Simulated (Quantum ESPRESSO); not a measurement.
```
Y2CN2O2
1.0
    3.69814     0.00000     0.00000
   -1.84907     3.20268     0.00000
    0.00000     0.00000    16.33783
Y C N O
4 2 4 4
Direct
  0.66667   0.33333   0.41128
  0.33333   0.66667   0.58872
  0.33333   0.66667   0.91128
  0.66667   0.33333   0.08872
  0.00000   0.00000   0.25000
  0.00000   0.00000   0.75000
  0.00000   0.00000   0.67492
  0.00000   0.00000   0.32508
  0.00000   0.00000   0.17492
  0.00000   0.00000   0.82508
  0.66667   0.33333   0.94834
  0.33333   0.66667   0.05166
  0.33333   0.66667   0.44834
  0.66667   0.33333   0.55166
```
The geometry is a computed Materials Project entry, not a measured one. It is Y2C(NO)2 in P6₃/mmc; whether this form has been observed was not checked. Stability against distortions was not tested. Forces on the atoms reach 0.43 eV/Å at this level. The run has no spin polarisation.

A lattice sum over point charges, one formal value an element (Y +3, C +4, N -3, O -2), with no Sternheimer factor, costs far less than a self-consistent run. Taken along the main axis of each site's self-consistent tensor, it gives:

```json
[
 {"site": "Y (atoms 1, 2, 3, 4)", "V along that axis, point charges (a.u.)": "0.034"},
 {"site": "C (atoms 5, 6)", "V along that axis, point charges (a.u.)": "-0.959"},
 {"site": "N (atoms 7, 8, 9, 10)", "V along that axis, point charges (a.u.)": "0.572"},
 {"site": "O (atoms 11, 12, 13, 14)", "V along that axis, point charges (a.u.)": "-0.013"}
]
```

Question: How do the values of a PBE PAW density (pw.x of a modified build of Quantum ESPRESSO, JTH datasets) with the all-electron reconstruction of Petrilli and co-workers compare?

Answer: 
```json
[
 {"site": "Y", "Vzz, PAW (a.u.)": "0.583", "PAW over point charges": "17"},
 {"site": "C", "Vzz, PAW (a.u.)": "-0.576", "PAW over point charges": "0.6"},
 {"site": "N", "Vzz, PAW (a.u.)": "0.093", "PAW over point charges": "0.2"},
 {"site": "O", "Vzz, PAW (a.u.)": "-0.055", "PAW over point charges": "4.1"}
]
```
  Cores are frozen. Against all-electron runs on small test molecules, this scheme's |Vzz| missed by +9 % on C, under 1 % on N, −2 to +6 % on O. Y had no test against all-electron runs.
